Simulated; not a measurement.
Hf3N4 in space group I-43d (No. 220; Hf on 12a, N on 16c) under volume change, r²SCAN in a plane-wave PAW code, shape and atoms relaxed at each volume.

| V (Å³/atom) | E − E(relaxed) (meV/atom) | P (GPa) | gap on the k-mesh (eV) |
|---|---|---|---|
| 9.810 | 76.2 | 28.11 | 1.49 |
| 10.133 | 31.2 | 16.74 | 1.42 |
| 10.457 | 7.2 | 7.41 | 1.37 |
| 10.780 | 0.0 | -0.03 | 1.36 |
| 11.104 | 6.0 | -5.53 | 1.40 |
| 11.427 | 21.5 | -9.54 | 1.50 |
| 11.750 | 43.5 | -12.07 | 1.66 |

Task: What does a third-order Birch–Murnaghan fit give for V₀, B₀ and B′?

Result: V₀ = 10.79 Å³/atom, B₀ = 206 GPa, B′ = 8.1.

Symmetry was held in the r²SCAN relaxation. No spin polarisation was allowed. Spin–orbit coupling is left out wherever it is not named.

Potentials: the later of the program's two PAW sets.
